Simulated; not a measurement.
PbSe (rock salt), relaxed and computed with several functionals (plane waves, PAW).

```csv
functional,a (Å),gap (eV),ΔH_f (eV/atom),electron conductivity mass (mₑ)
PBE,6.217,0.43,-0.56,0.13
PBE+D3(BJ),6.134,0.31,-0.56,0.12
r²SCAN,(withheld),(withheld),(withheld),(withheld)
```

**Question.** Some entries are withheld; supply them.

**Answer.** 
- r²SCAN, a (Å): 6.178
- r²SCAN, gap (eV): 0.66
- r²SCAN, ΔH_f (eV/atom): -0.67
- r²SCAN, electron conductivity mass (mₑ): 0.15

All cells were relaxed under the symmetry of their starts (and spin orders); stability against distortions was not tested throughout. Spin–orbit coupling is left out wherever it is not named.

Potentials: the later of the program's two PAW sets.

The program is a plane-wave DFT code.

Formation energies count from the lowest solids of the elements computed at the same level, not from gases.
